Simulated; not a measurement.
A run. Input:

Input:
```yaml
crystal:
  lattice:
    - [0.0, 2.2452631464, 2.2452631464]
    - [2.2452631464, 0.0, 2.2452631464]
    - [2.2452631464, 2.2452631464, 0.0]
  atoms:
    - { symbol: P, position: [0.75, 0.75, 0.75] }
    - { symbol: B, position: [0.0, 0.0, 0.0] }
kpoints:
  mp_grid: { grid: [11, 11, 11] }
  band_path:
    path:
      - [[0.0, 0.0, 0.0], [0.5, 0.0, 0.5], [0.625, 0.25, 0.625]]  # Γ-X-U
      - [[0.375, 0.375, 0.75], [0.0, 0.0, 0.0], [0.5, 0.5, 0.5], [0.5, 0.25, 0.75], [0.5, 0.0, 0.5]]  # K-Γ-L-W-X
      - [VBM, CBM]
    npoints: 18
basis: { xc_grid: 2 }
hamiltonian:
  xc: lda
  pseudopotentials: { kind: paw }
scf:
  n_extra_bands: 8
  convergence: { dr2_threshold: 0.0000000001 }
  occupations: { method: fixed }
checkpoint: { write: static.run }
output:
  forces: true
  stress: true
  eigenvalues: true
  cutoff_correction: 700 eV
  dos:
    e_range: [-15.0, 12.0]
    de: 0.05
    nscf_kmesh: { grid: [16, 16, 16] }
    projected: { site_lists: { cell: [B, P] } }
```

Output (shortened):

```
Pseudopotential: P, paw, valence charge 5
Pseudopotential: B, paw, valence charge 3
Functional definition: SPW92
Crystal: 2 atoms, lattice volume = 22.638 Å³
Basis set: ecut = 420 eV, 459 PW (Γ), exchange–correlation on 48×48×48 points (8 copies of the dense FFT grid, shifted against one another)
Bands: 12, of which v1, the nominal top of the filled ones, is band 4 counted from 1 (3 counted from 0)
Symmetry: 24 space group operations
Space group: F-43m (ITA 216), of the structure as read, at distance tolerance 2.8e-5 Å
k-points: 56 of 1331 (time reversal used)
SCF iter   1: F=—  HF=-876.639059 eV  |F-HF|=—  |Δ(HF+E_count)|=         —  Δρ=5.38e-3  dr2=5.11e-3  ethr=1.77e-3  ⟨swp⟩=5.1  Hψ=3971  notcnv=0  defer=326
preconditioner: auto → none
SCF iter   2: F=—  HF=-876.638094 eV  |F-HF|=—  |Δ(HF+E_count)|=   9.65e-4  Δρ=2.43e-3  dr2=8.29e-4  ethr=6.39e-5  ⟨swp⟩=2.1  Hψ=1246  notcnv=0  defer=330
SCF iter   3: F=—  HF=-876.637905 eV  |F-HF|=—  |Δ(HF+E_count)|=   1.90e-4  Δρ=1.09e-3  dr2=1.25e-4  ethr=1.04e-5  ⟨swp⟩=2.9  Hψ=822  notcnv=0  defer=329
SCF iter   4: F=—  HF=-876.637889 eV  |F-HF|=—  |Δ(HF+E_count)|=   1.54e-5  Δρ=4.28e-4  dr2=2.12e-5  ethr=1.56e-6  ⟨swp⟩=1.0  Hψ=526  notcnv=0  defer=316
SCF iter   5: F=—  HF=-876.637886 eV  |F-HF|=—  |Δ(HF+E_count)|=   3.53e-6  Δρ=8.90e-5  dr2=1.23e-6  ethr=2.65e-7  ⟨swp⟩=1.1  Hψ=532  notcnv=0  defer=309
SCF iter   6: F=—  HF=-876.637886 eV  |F-HF|=—  |Δ(HF+E_count)|=   7.41e-7  Δρ=1.23e-5  dr2=3.95e-8  ethr=1.53e-8  ⟨swp⟩=1.8  Hψ=794  notcnv=0  defer=308
SCF iter   7: F=—  HF=-876.637886 eV  |F-HF|=—  |Δ(HF+E_count)|=   1.10e-8  Δρ=9.73e-7  dr2=1.69e-10  ethr=4.94e-10  ⟨swp⟩=2.5  Hψ=742  notcnv=0  defer=306
SCF iter   8: F=-876.637886 eV  HF=-876.637886 eV  |F-HF|=3.41e-13  |Δ(HF+E_count)|=  3.76e-11  Δρ=4.07e-8  dr2=2.96e-13  ethr=1.25e-12  ⟨swp⟩=11.2  Hψ=4750  notcnv=0
SCF 1 converged in 8 iterations: F = -876.637886 eV  dr2 = 2.96e-13
NSCF: frozen V_eff on 16 k-points
NSCF: frozen V_eff on 16 k-points
NSCF: frozen V_eff on 16 k-points
NSCF: frozen V_eff on 13 k-points
NSCF: frozen V_eff on 2 k-points
NSCF: frozen V_eff on 13 k-points
NSCF: frozen V_eff on 11 k-points
NSCF: frozen V_eff on 7 k-points
NSCF: frozen V_eff on 13 k-points
NSCF: frozen V_eff on 12 k-points
NSCF: frozen V_eff on 2 k-points
NSCF: frozen V_eff on 6 k-points
NSCF: frozen V_eff on 6 k-points
NSCF: frozen V_eff on 6 k-points
NSCF: frozen V_eff on 4 k-points
NSCF: frozen V_eff on 6 k-points
NSCF: frozen V_eff on 4 k-points
NSCF: frozen V_eff on 4 k-points
NSCF: frozen V_eff on 2 k-points
NSCF: frozen V_eff on 129 k-points
NSCF: frozen V_eff on 145 k-points
SCF converged after 8 iterations
Free energy (F): -876.637886 eV
Harris-Foulkes:  -876.637886 eV  (|F-HF|=3.41e-13)
Internal energy: -876.637886 eV  (E = F + TS)
E sigma→0 (E₀):  -876.637886 eV
Estimated correction to a cutoff of 700 eV: -0.003108 eV
Fermi energy:    9.488116 eV
--- Per-component energies (eV) ---
  E_band       = 23.232630
  E_kinetic    = 123.633572
  E_local      = -67.899437  (includes V_loc(G=0)·N_el)
  E_nonlocal   = 47.117228
  E_hartree    = 16.581722
  E_xc         = -94.955976
  E_vxc        = -101.255109  (∫ρ·V_xc dr)
  E_paw        = -612.768456  (= ΣΔE_a)
  E_vpaw       = -11.527070  (= ΣTr[D̂ρ^β])
  E_aug_tail   =  0.000000  (compensation charges beyond the density's cutoff)
  E_ewald      = -288.509726
  E_core_change = 0.163186  (= ΣΔE_core)
  E_smearing   =  0.000000  (= −TS)
  E_closure    =  0.000000  (closes the sum)
  Σ components = -876.637886   (vs F -876.637886, Δ=0.00e0)
  [band-id]    e_kinetic+e_local+e_nonlocal+2·e_hartree+e_vxc+e_vpaw+e_augmentation_tail = 23.232628   (vs E_band 23.232630, Δ=-1.79e-6)
--- Forces (eV/Å), atoms counted from 1 ---
  atom   1  P      0.00000000     0.00000000     0.00000000
  atom   2  B      0.00000000     0.00000000     0.00000000
  max |Σ_I F_I| component: 3.70e-16 eV/Å
--- Stress (GPa, compression-positive) ---
       -0.008164       0.000000       0.000000
        0.000000      -0.008164       0.000000
        0.000000       0.000000      -0.008164
  P = ⅓ Tr σ = -0.0082 GPa (-0.082 kbar)
--- Band table (eV; the first three rows and the last of 56) ---
  k-point 0: bands = ["-6.1878", "9.4881", "9.4881", "9.4881", "12.9151", "12.9151", "12.9151", "17.3237", "20.9672", "21.6224", "21.6224", "25.1824"]
  k-point 1: bands = ["-6.0353", "8.3669", "9.2334", "9.2334", "13.2670", "13.2670", "13.3207", "17.7225", "21.0062", "21.0062", "21.4545", "24.8420"]
  k-point 2: bands = ["-5.5819", "6.2464", "8.7222", "8.7222", "13.6063", "13.9386", "13.9386", "18.6344", "20.3400", "20.3400", "22.3472", "24.8343"]
  k-point 55: bands = ["-1.0132", "1.4463", "3.3042", "4.4054", "14.1289", "16.0893", "17.3623", "17.5255", "21.9649", "24.9076", "26.8438", "30.2352"]
```

Cost: very roughly 8 core-seconds on shared cores.

The cell was relaxed with LDA under the symmetry of its start; phonons on a q-mesh show no instability.

Potentials: the later of the program's two PAW sets.

The program is a plane-wave DFT code.
